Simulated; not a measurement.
Input:

LiF:
```
CELL_PARAMETERS angstrom
      0.00000     2.00533     2.00533
      2.00533     0.00000     2.00533
      2.00533     2.00533     0.00000
ATOMIC_POSITIONS crystal
  Li 0.00000 0.00000 0.00000
  F  0.50000 0.50000 0.50000
```

This is the HSE06-relaxed structure.

Task: All from DFT-HSE06 with PAW potentials, unless another level is named. Predict the band gap.

Result: 11.52 eV (smallest direct gap 11.52 eV).

Task: Next, the valence-band maximum?

Result: on the K–Γ line, 86 % of the way from K, but only 0.7 meV above the level at Γ. That is too little to tell the two apart, so the maximum is in effect at Γ.

Task: And the conduction-band minimum?

Result: at Γ, so the gap is in effect direct.

Space group Fm-3m (rock salt). The HSE06 relaxation kept the symmetry of its start. The hybrid was solved on a 9×9×9 mesh, the path and, where they were found, the r²SCAN edge points; its band edges are the extreme levels among these.

Potentials: the later of the program's two PAW sets.
